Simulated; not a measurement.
CsEuCl$_{3}$ (cubic perovskite, Pm-3m), the unnamed program at the r²SCAN level (PAW). The conduction-band minimum lies at Γ, with 1 equivalent valley. Second derivatives d²E/dk² of the lowest band at one valley (eV·Å²), along Cartesian directions:

| direction | d²E/dk² |
|---|---|
| [100] | 18.84 |
| [010] | 18.84 |
| [001] | 18.84 |
| [110] | 18.84 |
| [101] | 18.84 |
| [011] | 18.84 |

Q: Find the principal effective masses, the density-of-states mass and the conductivity mass.

A: Off-diagonal terms follow from H_xy = H[110] − (H_xx + H_yy)/2, and m*/mₑ = 7.620 eV·Å² over each eigenvalue: 0.40, 0.40, 0.40. One valley's DOS mass (m₁m₂m₃)^(1/3) = 0.40, conductivity mass 3/(Σ 1/mᵢ) = 0.40 mₑ.

Q: What effective density of states Nc follows at 300 K for parabolic valleys, if the ferromagnetic order of the calculation is held fixed and only the spin channel of the lowest band counts?

A: Nc = 2.509e19 × 1 × (0.40)^(3/2) / 2 (one spin channel) ≈ 3.2e18 cm⁻³. This is a model value: the weakly coupled Eu 4f moments would be disordered at 300 K, and the halving rests on their staying aligned.

The workflow started from a Materials Project entry (that database holds measured and hypothetical structures alike); the Crystallography Open Database copy checked does not list it. Whether it is the stable phase at ambient conditions was not checked. The r²SCAN relaxation kept the symmetry of its start; its stability against distortions is not shown here. Spin order of the final state: ferromagnetic, chosen from 3 collinear starts compared on coarse meshes (ties went to the first, and starts can fall back to one state), not a proven ground state. The 4f shell is in the valence, and the state reached may lie above the lowest one. Other orbital occupations within this spin state were not tried. No Hubbard U is applied. Spin–orbit coupling is left out wherever it is not named.

Potentials: the later of the program's two PAW sets.

Edges and masses are those of Kohn–Sham bands, whose gap is no quasiparticle gap.
